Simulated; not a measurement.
Given:

BaF₂ (fluorite, Fm-3m), a = b = c = 6.137 Å, α = β = γ = 90.00°; the cell used has 3 atoms.

This is the PBEsol-relaxed structure.

Q: All from the unnamed program at the PBEsol level (PAW), unless another level is named. Predict the vibrational entropy at 300 K.

A: 32.3 J/(K·mol of atoms).

Q: And the Debye temperature from the elastic constants?

A: 282 K.

Q: Next, the highest zone-centre frequency (without LO–TO term)?

A: 241 cm^-1.

The PBEsol relaxation kept the symmetry of its start. Scalar-relativistic: spin–orbit coupling is off unless named, which matters more the heavier the elements.

Potentials: the earlier of the program's two PAW sets. The files were generated under PBE; for other functionals the program regenerates the frozen cores, and for LDA and PBEsol the local potential too.
